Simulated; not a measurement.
The relaxed structure here is a generated cell of Cu: the first start was made by a random draw of sites in a space group, and the end was not matched to a known phase here, so it may be hypothetical. Known forms of Cu include space group No. 225.

A relaxed structure of Cu. Space group P4₁22 (No. 91). Level of theory: r2SCAN (plane waves to 500 eV, PAW, scalar-relativistic).

```xyz
4
Lattice="5.2692 0.0000 0.0000 0.0000 5.2692 0.0000 0.0000 0.0000 2.4002" Properties=species:S:1:pos:R:3 pbc="T T T"
Cu     0.0000     1.5963     0.0000
Cu     0.0000     3.6729     1.2001
Cu     3.6729     0.0000     0.6001
Cu     1.5963     0.0000     1.8002
```

For Cu, the volume per atom is 16.66 Å³, the density is 6.33 g/cm³ and the band gap is zero (metallic). The density of states at the Fermi level comes out as about 0.20 states/eV/atom (0.05 eV Fermi–Dirac broadening, 9×9×19 k-mesh) and the shortest distances is Cu–Cu 2.34 Å. The k-mesh is 9×9×19.

Band energies at high-symmetry points (eV from the Fermi level; labels of this space group; no spin-orbit coupling), from −5 eV up to 5.0 eV:

| point | energies |
|---|---|
| Γ | -4.62 -4.58 -4.58 -3.85 -3.47 -3.47 -3.32 -3.27 -2.76 -2.56 -2.56 -2.35 -2.35 -1.85 -1.84 -1.71 -1.71 -1.61 -1.45 -1.14 -0.71 -0.30 -0.28 -0.28 4.31 |
| X | -4.57 -4.31 -3.58 -3.57 -3.37 -3.36 -3.14 -3.13 -2.95 -2.41 -2.27 -2.17 -2.15 -1.92 -1.86 -1.86 -1.70 -1.69 -1.50 -1.46 -0.47 1.29 1.57 3.18 |
| M | -4.22 -3.98 -3.83 -3.23 -3.23 -3.14 -2.95 -2.95 -2.60 -2.32 -2.22 -2.01 -2.01 -1.74 -1.69 -1.64 -1.64 -1.47 -1.47 -1.46 -1.00 |
| Z | -4.00 -4.00 -3.94 -3.94 -3.86 -3.86 -3.42 -3.42 -3.21 -3.21 -2.64 -2.64 -2.35 -2.35 -1.91 -1.91 -1.60 -1.60 -1.13 -1.13 0.98 0.98 4.12 4.12 |
| R | -4.43 -4.43 -3.97 -3.97 -3.73 -3.73 -3.35 -3.35 -2.93 -2.93 -2.46 -2.46 -2.17 -2.17 -1.87 -1.87 -1.59 -1.59 -1.26 -1.26 1.02 1.02 2.97 2.97 |
| A | -4.70 -4.70 -3.75 -3.75 -3.56 -3.56 -3.54 -3.54 -3.02 -3.02 -2.54 -2.54 -1.75 -1.75 -1.71 -1.71 -1.43 -1.43 -1.30 -1.30 0.79 0.79 2.87 2.87 4.69 4.69 |

No spin polarisation in the result.

The run could not lose the symmetry of its start, so the end can be a saddle point.
